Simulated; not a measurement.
ZrSiO:
```xyz
6
Lattice="3.3128 0.0000 0.0000 0.0000 3.3128 0.0000 0.0000 0.0000 7.3216" Properties=species:S:1:pos:R:3 pbc="T T T"
Zr     0.0000     1.6564     5.0569
Zr     1.6564     0.0000     2.2647
Si     1.6564     1.6564     0.0000
Si     0.0000     0.0000     0.0000
O      0.0000     1.6564     2.8524
O      1.6564     0.0000     4.4691
```

Relaxed with PBE. Special points in fractions of this cell's reciprocal vectors: Γ (0.000, 0.000, 0.000); X (0.000, 0.500, 0.000); M (0.500, 0.500, 0.000); Z (0.000, 0.000, 0.500); R (0.000, 0.500, 0.500); A (0.500, 0.500, 0.500).

Task: List the band energies nearest the Fermi level at these points for PBE with spin–orbit coupling (plane waves, PAW).

Result: In eV from the Fermi level; about four levels below and three above (degenerate sets whole), none deeper than 8.9 eV; points with the same levels are listed once.

```
k                    below                above
-  -----------------------  -------------------
Γ  -2.29 -2.29 -0.16 -0.16  0.71 0.71 1.07 1.07
X  -0.41 -0.41 -0.41 -0.41  0.10 0.10 0.10 0.10
M  -2.57 -2.57 -2.57 -2.57  1.66 1.66 1.66 1.66
Z  -2.73 -2.73 -2.71 -2.71  0.62 0.62 0.71 0.71
R  -0.18 -0.18 -0.18 -0.18  0.45 0.45 0.45 0.45
A  -2.67 -2.67 -2.67 -2.67  0.52 0.52 0.52 0.52
```

Space group P4/nmm. The workflow started from a Materials Project entry (that database holds measured and hypothetical structures alike); the Crystallography Open Database copy checked does not list it. Its standing as an ambient phase is unchecked. Symmetry was held in the PBE relaxation; whether a distortion lowers the energy is not shown. No spin polarisation was allowed.

Potentials: the later of the program's two PAW sets.
